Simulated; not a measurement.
## BaLi2MnV2O8: Contact hyperfine fields

Cell: a computed structure from the Materials Project (it need not be an observed phase), ions relaxed with PBE at fixed cell.

Space group P-1 (No. 2); a = 5.3515, b = 5.3540, c = 7.3994 Å, α = 90.06°, β = 90.02°, γ = 119.96°.

```
site  Wyckoff  site symmetry       x       y       z
  Ba       1b             -1  0.0000  0.0000  0.5000
  Li       2i              1  0.3332  0.6665  0.2381
  Mn       1a             -1  0.0000  0.0000  0.0000
   V       2i              1  0.6666  0.3332  0.2524
  O7       2i              1  0.6668  0.3333  0.4831
  O9       2i              1  0.2970  0.3389  0.8162
 O10       2i              1  0.0418  0.7034  0.8163
 O11       2i              1  0.6615  0.9585  0.8163
```

One atom of each set is listed.

Level of theory: DFT, PBE, plane waves and PAW, scalar-relativistic, collinear spin, 420 eV cutoff, Γ-centred 5×5×4 k-points, Fermi–Dirac smearing 0.02 eV. Start moments as typed (μB): 5 on each Mn, none on the rest.

B_c = (2μ₀/3)μB(ρ↑ − ρ↓), with the spin density averaged over the Thomson radius around the nucleus, 7.77 T per e/Å³, positive along the up direction of the run. The valence column is what the valence and semicore waves of the PAW files give as listed; the rest comes from solving these waves and the inner shells again in each spin's potential.

Q: What moments and contact fields does each site carry?

A: The cell's net moment is 5.00 μB; the site moments, counted in spheres around the atoms, add up to 4.37 μB, and the difference lies between the spheres. One atom of each set is listed.

```csv
site,m (μB),B_c (T),valence column (T),rest (T)
Ba,0.00,-0.2,-0.2,0.0
Li,0.00,0.0,0.0,0.0
Mn,4.07,-34.0,38.9,-72.9
V,0.10,0.9,2.7,-1.8
O7,0.00,0.1,0.1,0.0
O9,0.01,3.4,3.5,-0.1
O10,0.01,3.4,3.5,-0.1
O11,0.01,3.4,3.5,-0.1
```

On Mn the field amounts to -8.3 T per μB of the site's moment: core polarisation sets it against the moment.

All moments on Mn are parallel here (one such atom a cell), as the cell imposes; many such compounds order antiparallel, where fields on atoms that lie between magnetic neighbours largely cancel. The magnetic order is the one that the run reached from its start moments, not necessarily the measured one. Semilocal functionals underestimate core polarisation, so for a given moment the contact field on a magnetic ion comes out too small, by up to a factor of two. Orbital and dipolar fields are left out; they are small for half-filled shells and for d³ or d⁸ ions in regular octahedra, but can rival the contact field on other open-shell ions. Fields under about 2 T can be off by more than a tenth.

Timing: the run behind this (14 atoms in its input) took 2.1 min of wall time on 4 threads of Arm Neoverse V1, with a peak memory of 1.4 GiB. Command: `dft run input.yaml --threads 4 --pin off --max-ram 8192MiB --backend cpu --events-out ev --progress --plain --runs-dir out`. The host was shared, and the program was a development build.
